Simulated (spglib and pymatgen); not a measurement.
Simulated powder pattern, Fe Kα, λ = 1.93735 Å (kinematic, ideal powder, no thermal factors, no anomalous dispersion; the 14 strongest lines at most, above 1 %, up to 2θ = 90°):

```json
[
 {"2θ (°)": "35.42", "I/Imax (%)": "88"},
 {"2θ (°)": "59.56", "I/Imax (%)": "100"},
 {"2θ (°)": "71.24", "I/Imax (%)": "32"},
 {"2θ (°)": "89.25", "I/Imax (%)": "14"}
]
```

Q: Which structure gives this pattern?
(A) NaF, Fm-3m (No. 225), a = b = c = 4.5718 Å, α = β = γ = 90.00°
(B) CaSe, Fm-3m (No. 225), a = b = c = 5.9405 Å, α = β = γ = 90.00°
(C) CaF2, Fm-3m (No. 225), a = b = c = 5.5160 Å, α = β = γ = 90.00°
(D) CaO, Fm-3m (No. 225), a = b = c = 4.8071 Å, α = β = γ = 90.00°

A: C, CaF2, Fm-3m (No. 225), a = b = c = 5.5160 Å, α = β = γ = 90.00°

Other candidates: NaF, DFT-relaxed, Materials Project mp-682; CaSe, DFT-relaxed, Materials Project mp-1415; CaO, DFT-relaxed, Materials Project mp-2605.

Structure: Materials Project mp-2741, relaxed with DFT. By spglib and pymatgen, symprec 0.01 Å.
